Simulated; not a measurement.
Stress against strain in CdPd

```yaml
crystal:
  lattice:
    - [3.02760, 0.00000, 0.00000]
    - [0.00000, 3.02760, 0.00000]
    - [0.00000, 0.00000, 3.63100]
  atoms:
    - { symbol: Cd, position: [0.00000, 0.00000, 0.00000] }
    - { symbol: Pd, position: [0.50000, 0.50000, 0.50000] }
```

Atoms are numbered in the order listed.

Conventional cell: a = 3.028 Å, b = 3.028 Å, c = 3.631 Å, α = 90.00°, β = 90.00°, γ = 90.00°. Cd (atom 1) has 8 Pd at 2.81 Å and 4 Cd at 3.03 Å as nearest neighbours. Pd (atom 2) has 8 Cd at 2.81 Å and 4 Pd at 3.03 Å as nearest neighbours.

The cell is COD entry 1524979, as deposited and not checked against the literature; nothing was relaxed.

Spin polarisation is left out, and whether a magnetic state lies lower isn't shown here.

Theory: DFT, PBEsol, all-electron LAPW, scalar-relativistic.

Numerical set-up: a Γ-centred 11×11×9 k mesh, Fermi–Dirac smearing of 0.05 eV, basis error target 0.5 meV/atom, no spin polarisation.

The strain is applied along the Cartesian axes of the cell as listed (the other components stay zero). Fractional coordinates are held (clamped ions).

σ is the change of stress from the unstrained cell, whose pressure is -1.41 GPa (positive in compression); in σ tension is positive, so slopes are stress–strain coefficients at that pressure. In a metal the k mesh adds noise.

Only quantities that a quadratic follows smoothly over the whole series are listed; rougher ones are left out.

```tsv
εzz	σzz (GPa)	σxx (GPa)
-0.0200	-3.43	-2.49
-0.0100	-1.70	-1.19
0.0000	0.00	0.00
0.0200	3.16	2.10
```

Problem. Fit the series and read off the stiffness at zero strain.

Solution. Least-squares fits y = p0 + p1 x + p2 x² to the rows give σzz (GPa): p1 = 165, p2 = -320; σxx (GPa): p1 = 115, p2 = -490. So C33 = 165 GPa and C13 = 115 GPa, for these axes.

Problem. One run, at εzz = 0.0100, is withheld. Predict its row.

Solution. The fits give 1.61, 1.10; the run gave 1.63, 1.09.

Timing: 5 timed runs behind this (inputs of 2 atoms) needed 24 to 75 s of wall time each (median 38 s), on one thread of Arm Neoverse N1 or Intel Xeon Platinum 8488C (Sapphire Rapids). Launch command: `dft run input.yaml --threads 1 --pin off --max-ram 3072MiB --backend cpu --events-out ev --progress --plain --runs-dir out`. The hosts were shared, and the program was a development build.
